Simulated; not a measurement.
Input:

SnS2:
```
SnS2
1.0
   -2.89176     2.89176     4.97639
    2.89176    -2.89176     4.97639
    2.89176     2.89176    -4.97639
Sn S
2 4
Cartesian
  0.00000   2.89176   2.48820
  0.00000   0.00000   0.00000
  1.41537   1.44588   6.22049
  1.44588  -1.41537   3.73229
  1.47639   1.44588   1.24410
  1.44588   4.30713  -1.24410
```

This is the PBEsol-relaxed structure.

**Question.** All from the unnamed program at the PBEsol level (PAW), unless another level is named. Estimate the Born charges (a third of the trace).

**Answer.** Sn +3.14, S -1.57 e.

**Question.** Predict the electronic dielectric constant ε∞ (DFPT).

**Answer.** 5.74 (xx = yy), 6.23 (zz).

Space group I-42d. The first step of the workflow began from a Materials Project structure, measured or hypothetical; the Crystallography Open Database copy checked does not list it. It is not the phase usual at ambient conditions (space group No. 164). The cell was relaxed with PBEsol under the symmetry of its start; its stability against distortions is not shown here. Spin–orbit coupling is left out wherever it is not named.

Potentials: the later of the program's two PAW sets.
